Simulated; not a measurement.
Problem. ZnO (zinc blende, F-43m) is relaxed with plane-wave PAW PBE. What lattice parameters of the conventional cell result?

Solution. a = 4.618 Å.

Problem. Is it a metal or does it have a gap at this level?

Solution. A gap of 0.64 eV, direct.

The workflow started from a Materials Project entry (that database holds measured and hypothetical structures alike); the Crystallography Open Database files this formula in space group No. 216, but the cells were not matched. It is not the phase usual at ambient conditions (space group No. 186). The PBE relaxation kept the symmetry of its start; its stability against distortions is not shown here.

Potentials: the later of the program's two PAW sets.
